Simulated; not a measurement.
SrRuO$_{3}$:
```yaml
crystal:
  lattice:
    - [3.92171, 0.00000, 0.00000]
    - [0.00000, 3.92171, 0.00000]
    - [0.00000, 0.00000, 3.92171]
  atoms:
    - { symbol: Sr, position: [0.50000, 0.50000, 0.50000] }
    - { symbol: Ru, position: [0.00000, 0.00000, 0.00000] }
    - { symbol: O, position: [0.50000, 0.00000, 0.00000] }
    - { symbol: O, position: [0.00000, 0.50000, 0.00000] }
    - { symbol: O, position: [0.00000, 0.00000, 0.50000] }
```
The run is spin-polarised; directions of the spins, atom by atom: 0 ↑ 0 0 0.

Relaxed with HSE06.

Task: Give the Bader charges and basin volumes of the independent atoms, HSE06 (plane waves, PAW).

Result: 

```tsv
atom	Bader charge (e)	Bader volume (Å³)
Sr1	+1.65	15.6
Ru2	+1.90	10.0
O3	-1.19	11.6
```

Space group Pm-3m (cubic perovskite). The workflow started from a Materials Project entry (that database holds measured and hypothetical structures alike); the Crystallography Open Database copy checked does not list it. COD files the formula under space group No. 62. Whether it is the stable phase at ambient conditions was not checked. Symmetry was held in the HSE06 relaxation; its stability against distortions is not shown here. The final state is ferromagnetic, chosen from 4 collinear starts compared on coarse meshes with r²SCAN (ties went to the first, and starts can fall back to one state), not a proven ground state. Other orbital occupations within this spin state were not tried.

Potentials: the later of the program's two PAW sets.
